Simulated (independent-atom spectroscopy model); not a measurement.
Model calculation of the refractive index n = 1 − δ + i β from Henke atomic scattering factors, independent atoms; the tables cover 30 eV to 30 keV.

The intended calculation: Li₄V₃CrO₈, density 3.994 g/cm³, photon energy 9251.7 eV.

Question: This was typed. What does the program do?

```yaml
formula: Li4V3CrO8
density: 3994   # g/cm3
photon_energy: 9251.7   # eV
```

Answer: It runs and returns δ = 9.153e-03, β = 3.930e-04. The density was typed in kg/m³, 1000 times too large, and δ and β scale with it. The sound input gives δ = 9.153e-06 and β = 3.930e-07.
